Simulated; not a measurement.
FePt:
```
FePt
1.0
    2.72905     0.00000     0.00000
    0.00000     2.72905     0.00000
    0.00000     0.00000     3.76278
Fe Pt
1 1
Direct
  0.00000   0.00000   0.00000
  0.50000   0.50000   0.50000
```
The run started spin-polarised and ended ferromagnetic.

Relaxed with PBE. Special points in fractions of this cell's reciprocal vectors: Γ (0.000, 0.000, 0.000); X (0.000, 0.500, 0.000); M (0.500, 0.500, 0.000); Z (0.000, 0.000, 0.500); R (0.000, 0.500, 0.500); A (0.500, 0.500, 0.500).

**Question.** List the band energies nearest the Fermi level at these points for PBE in a plane-wave PAW code.

**Answer.** In eV from the Fermi level; about four levels below and three above (degenerate sets whole), none deeper than 8.9 eV; … stands for higher levels left out; points with the same levels are listed once.

| k | below | above |
|---|---|---|
| Γ ↑ | -1.96 -0.52 -0.42 -0.42 | 2.10 9.37 11.63 11.63 |
| X ↑ | -2.63 -2.51 -2.14 -1.60 | 0.14 2.02 10.24 |
| M ↑ | -1.05 -0.55 -0.52 -0.52 | 0.57 1.63 1.63 |
| Z ↑ | -2.11 -2.11 -1.85 -0.81 | 15.44 15.61 … |
| R ↑ | -0.60 -0.55 -0.49 -0.42 | 4.62 6.58 16.05 |
| A ↑ | -3.48 -3.48 -2.34 -1.77 -1.05 | 0.57 6.79 6.79 |
| Γ ↓ | -2.31 -2.31 -0.80 -0.72 | 0.58 1.69 1.69 |
| X ↓ | -2.42 -1.35 -1.14 -0.84 | 0.60 0.77 2.34 |
| M ↓ | -6.40 -4.90 -4.90 -4.67 | 0.94 1.25 1.68 |
| Z ↓ | -1.86 -1.86 -1.38 -0.55 | 0.19 0.51 0.51 |
| R ↓ | -2.16 -0.51 -0.42 -0.41 | 0.93 1.50 1.62 |
| A ↓ | -1.89 -1.51 -1.30 -1.30 | 0.81 0.95 1.76 |

Space group P4/mmm (L1₀ or tetragonal B2). The PBE relaxation kept the symmetry of its start. Spin order of the final state: ferromagnetic, chosen from 5 collinear starts compared on coarse meshes (ties went to the first, and starts can fall back to one state), not a proven ground state. Textbook magnetic order: ferromagnetic. Scalar-relativistic: spin–orbit coupling is off unless named, which matters more the heavier the elements.

Potentials: the earlier of the program's two PAW sets.
